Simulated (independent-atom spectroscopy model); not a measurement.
Calculated for a thin film: kinematic factor at the mean atomic weight, Rutherford cross section in the laboratory frame with L'Ecuyer screening, area = atoms × cross section. Energy loss, isotope splitting and nuclear resonances are left out, resolution is ideal, and atoms about as light as the ion give no peak. Conditions: 0.1 MeV ¹H ions, scattering angle 170°.

Problem. Which composition gives this spectrum?

```
energy (keV)  relative intensity
        84.8                20.9
        95.5               100.0
```

In this model the signal per atom, relative to the largest, is 0.105 for the peak at 84.8, 1.00 for the peak at 95.5.

A. SrMg₃
B. Sr₆Mg₂₃
C. SrMg₂
D. Sr₂Mg

Solution. C. Assignments: 84.8 Mg, 95.5 Sr. Intensity over signal per atom gives Mg 20.9/0.105 ≈ 200, Sr 100.0/1.00 ≈ 100, in the ratio 2 : 1.
